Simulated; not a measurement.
# Vacancy hop by nudged elastic band: BiSbO₄

The input file (plane waves):

```yaml
crystal:
  lattice:
    - [0.0, 9.7209, 0.0]
    - [5.43174, 0.0, 0.0]
    - [-1.580762, 2.430225, -5.780342]
  atoms:
    - { symbol: Bi, position: [0.37931707, 0.75590399, 0.50693012] }
    - { symbol: Bi, position: [0.11753886, 0.24586794, 0.50318185] }
    - { symbol: Sb, position: [0.00321656, -0.00443363, -0.00660399] }
    - { symbol: Sb, position: [0.24984176, 0.50076397, -0.00112543] }
    - { symbol: O, position: [0.4984452, 0.96829404, 0.68755442] }
    - { symbol: O, position: [0.09294566, 0.53541099, 0.31086356] }
    - { symbol: O, position: [0.00246164, 0.03822321, 0.30774724] }
    - { symbol: O, position: [0.4066946, 0.46389401, 0.69052195] }
    - { symbol: O, position: [0.1732225, 0.17916739, 0.88218827] }
    - { symbol: O, position: [0.36494991, 0.32571214, 0.12738857] }
    - { symbol: O, position: [0.32598111, 0.8208376, 0.11954759] }
    - { symbol: O, position: [0.13767082, 0.67946754, 0.87635716] }
    - { symbol: Bi, position: [0.8825252, 0.74386394, 0.49749525] }
    - { symbol: Sb, position: [0.49729757, 0.00164245, 0.00162384] }
    - { symbol: Sb, position: [0.74800796, 0.50083789, -0.00135094] }
    - { symbol: O, position: [1.00020094, 0.96688005, 0.68467893] }
    - { symbol: O, position: [0.59107979, 0.53883377, 0.31708264] }
    - { symbol: O, position: [0.5010779, 0.0275346, 0.30549526] }
    - { symbol: O, position: [0.9083719, 0.46202234, 0.68666181] }
    - { symbol: O, position: [0.67819387, 0.17454363, 0.87479531] }
    - { symbol: O, position: [0.86309986, 0.32444668, 0.11870423] }
    - { symbol: O, position: [0.82210177, 0.81864202, 0.12368774] }
    - { symbol: O, position: [0.63232784, 0.684683, 0.87801938] }
kpoints:
  mp_grid: { grid: [2, 3, 3] }
magnetization:
  spin_polarized: false
scf:
  occupations: { method: fermi_dirac, width: 0.1 }
hamiltonian:
  pseudopotentials: { kind: paw }
  xc: pbe
basis:
  ecutwfc: 420
neb:
  images: 3
  relax_end_points: true
  climbing: true
  f_tol: 0.1
  max_iterations: 40
  order_check: false
  final_atoms:
    - { symbol: Bi, position: [0.37931707, 0.75590399, 0.50693012] }
    - { symbol: Bi, position: [0.11753886, 0.24586794, 0.50318185] }
    - { symbol: Sb, position: [0.00321656, -0.00443363, -0.00660399] }
    - { symbol: Sb, position: [0.24984176, 0.50076397, -0.00112543] }
    - { symbol: O, position: [0.4984452, 0.96829404, 0.68755442] }
    - { symbol: O, position: [0.09294566, 0.53541099, 0.31086356] }
    - { symbol: O, position: [0.00246164, 0.03822321, 0.30774724] }
    - { symbol: O, position: [0.4066946, 0.46389401, 0.69052195] }
    - { symbol: O, position: [0.1732225, 0.17916739, 0.88218827] }
    - { symbol: O, position: [0.36494991, 0.32571214, 0.12738857] }
    - { symbol: O, position: [0.32598111, 0.8208376, 0.11954759] }
    - { symbol: O, position: [0.13767082, 0.67946754, 0.87635716] }
    - { symbol: Bi, position: [0.61973312, 0.24831578, 0.5009461] }
    - { symbol: Sb, position: [0.49729757, 0.00164245, 0.00162384] }
    - { symbol: Sb, position: [0.74800796, 0.50083789, -0.00135094] }
    - { symbol: O, position: [1.00020094, 0.96688005, 0.68467893] }
    - { symbol: O, position: [0.59107979, 0.53883377, 0.31708264] }
    - { symbol: O, position: [0.5010779, 0.0275346, 0.30549526] }
    - { symbol: O, position: [0.9083719, 0.46202234, 0.68666181] }
    - { symbol: O, position: [0.67819387, 0.17454363, 0.87479531] }
    - { symbol: O, position: [0.86309986, 0.32444668, 0.11870423] }
    - { symbol: O, position: [0.82210177, 0.81864202, 0.12368774] }
    - { symbol: O, position: [0.63232784, 0.684683, 0.87801938] }
```

Launch command:

```bash
dft run input.yaml --threads 4 --pin off --max-ram 8192MiB --backend cpu --events-out ev --progress --plain --runs-dir out
```

Origin of the cell: a database entry, scaled a little.

The cell is 2×1×1 cells of BiSbO4 with one Bi taken out; atom 13 (Bi) hops into the empty site, 3.71 Å away before the end points are relaxed. All atoms were shaken by about 0.02 Å first.

Output (shortened):

```
SCF iter   1: F=—  HF=-72189.980998 eV  Δρ=1.34e-2  dr2=1.16e0  defer=60
SCF iter   2: F=—  HF=-72189.878445 eV  Δρ=5.69e-3  dr2=1.28e-1  defer=146
SCF iter   3: F=—  HF=-72189.869586 eV  Δρ=2.66e-3  dr2=3.72e-2  defer=146
[… 5 lines left out …]
SCF iter   9: F=—  HF=-72189.867312 eV  Δρ=1.91e-5  dr2=1.62e-6  defer=142
SCF iter  10: F=—  HF=-72189.867312 eV  Δρ=8.58e-6  dr2=3.60e-7  defer=142
SCF iter  11: F=-72189.867312 eV  HF=-72189.867312 eV  Δρ=3.90e-6  dr2=7.11e-8
NEB iter   1: max|band force component| = 2.568e0 eV/Å  barrier→ = 3.2497 eV  barrier← = 3.2497 eV  Δτ_max = 0.1911 Å  (59 SCF iters)
NEB iter   2: max|band force component| = 5.121e-1 eV/Å  barrier→ = 2.2516 eV  barrier← = 2.2517 eV  Δτ_max = 0.0799 Å  (33 SCF iters)
NEB iter   3: max|band force component| = 2.719e-1 eV/Å  barrier→ = 2.1282 eV  barrier← = 2.1282 eV  CI = image 2  Δτ_max = 0.0322 Å  (30 SCF iters)
NEB iter   4: max|band force component| = 1.120e-1 eV/Å  barrier→ = 2.1001 eV  barrier← = 2.1001 eV  CI = image 2  Δτ_max = 0.0429 Å  (28 SCF iters)
NEB iter   5: max|band force component| = 9.211e-2 eV/Å  barrier→ = 2.0887 eV  barrier← = 2.0887 eV  CI = image 2  Δτ_max = 0.0225 Å  (27 SCF iters)
NEB iter   6: max|band force component| = 1.169e-1 eV/Å  barrier→ = 2.0841 eV  barrier← = 2.0841 eV  CI = image 2  Δτ_max = 0.0352 Å  (9 SCF iters)
NEB iter   7: max|band force component| = 5.290e-2 eV/Å  barrier→ = 2.0820 eV  barrier← = 2.0820 eV  CI = image 2  Δτ_max = 0.0000 Å  (27 SCF iters)
--- NEB band (5 images, 7 band iterations, 213 SCF iterations, 186 more in tests of the images' electronic states and relaxations of end points) ---
  forward barrier  = 2.081970 eV
  backward barrier = 2.082002 eV
  lagrangian_above_aufbau_ev (what the smearing adds, to first order; not taken off the barriers): saddle image -0.256075 eV, end points -0.190145 and -0.190339 eV
  climbing image's point = of an order that was not read
  energies are F+E_penalty+E_count in eV, relative to image 0
  image     s (Å)  Δ vs image 0  max|band force component| (eV/Å)
      0    0.0000      0.000000                                 —
      1    1.0080      0.736090                          5.290e-2
  *   2    2.0154      2.081970                          3.938e-2
      3    3.0238      0.734198                          5.118e-2
      4    4.0326     -0.000032                                 —
```

The converged band:

```tsv
image	path over all atoms (Å)	ΔF (eV)	Bi x	y	z (Å)
0	0.00	0.000	3.30	9.49	-2.74
1	1.01	0.736	2.73	9.01	-2.74
2	2.02	2.082	1.93	8.50	-2.89
3	3.02	0.734	1.12	7.99	-3.04
4	4.03	0.000	0.56	7.51	-3.04
```

Highest image (2), forces in eV/Å:

```xyz
23
Lattice="0.000 9.721 0.000 5.432 0.000 0.000 -1.581 2.430 -5.780" Properties=species:S:1:pos:R:3:forces:R:3 pbc="T T T" image=2
Bi    3.387    5.060   -3.115   -0.014   -0.016    0.039
Bi    0.468    2.223   -2.661    0.016    0.008   -0.038
Sb   -0.062   -0.020    0.132    0.012    0.012    0.010
Sb    2.718    2.428    0.002    0.000    0.000    0.000
O     4.125    6.790   -4.030    0.001    0.019   -0.006
O     2.365    1.499   -1.698    0.005   -0.002   -0.003
O    -0.275    0.497   -1.745   -0.006   -0.011    0.009
O     1.490    5.787   -4.078   -0.006    0.006    0.004
O    -0.582    4.069   -4.976   -0.002    0.000   -0.029
O     1.687    3.936   -0.861   -0.013    0.002   -0.013
O     4.436    3.218   -0.800    0.002    0.002    0.029
O     2.167    3.350   -4.915    0.012   -0.002    0.015
Bi    1.930    8.499   -2.891    0.010   -0.006   -0.008
Sb    0.065    4.876   -0.129   -0.009   -0.013   -0.015
Sb    2.717    7.289    0.002   -0.002    0.003    0.004
O     4.107   11.487   -3.834    0.000   -0.007   -0.009
O     2.457    6.597   -1.824    0.005   -0.024   -0.008
O    -0.251    5.519   -1.944    0.000    0.008    0.008
O     1.398   10.406   -3.951   -0.008    0.023    0.009
O    -0.534    8.871   -5.183    0.012   -0.004   -0.005
O     1.676    8.872   -0.592   -0.001   -0.016   -0.010
O     4.387    8.136   -0.593   -0.014    0.003    0.005
O     2.178    8.134   -5.189   -0.001    0.017    0.011
```

Barrier of this path: 2.08 eV forwards, 2.08 eV backwards, after 7 band iterations.

Caveats: no moments, though an odd count or open d shells may carry them; no spin-orbit coupling, though heavy elements are present; the k mesh is coarse if the cell is a metal; a small cell with a neutral vacancy and no spin, whose shape can make like sites unlike; the cell is held at a rescaled volume, and strain moves barriers; the hop was drawn among near neighbours and need not be the easiest path; few images and a loose tolerance, and neither the top nor the ends were tested for their order; another atom moves far along the path.

Time: 11 min on 4 threads of Arm Neoverse V1 (shared host), peak memory 2 GiB, from the program's own first density.
